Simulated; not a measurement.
A generated cell, not matched to a known phase here, of K3FeF6: Fm-3m (No. 225), cF40; a = b = c = 8.7810 Å, α = β = γ = 90.00°; K 8c (0.250, 0.250, 0.250); K 4b (0.500, 0.500, 0.500); Fe 4a (0.000, 0.000, 0.000); F 24e (0.000, 0.000, 0.220). Computed with r2SCAN (plane waves to 500 eV, PAW, scalar-relativistic). Element references, the lowest calculated here: K (C2/m, a slightly distorted form of the ambient bcc structure), Fe (Im-3m, ferromagnetic), F (R-3m, a generated molecular cell); gases are represented by their molecular solids.

### Question
Give the formation energy of this Fm-3m form of K3FeF6 from the elements at the level r2SCAN.

### Answer
-2.87 eV/atom.

A lower structure of this composition may exist.

Static energies, no anion corrections, no zero-point energy. Values are rounded to 0.01 eV/atom. Not shown to be the ambient phase of their composition (a lower form may be missing, and a cell relaxed within its start's symmetry can be a saddle point): K3FeF6 (Fm-3m). Spin state reached: ferromagnetic (net 0.50 μB/atom); other spin orders were not run from this start. No Hubbard U is applied.
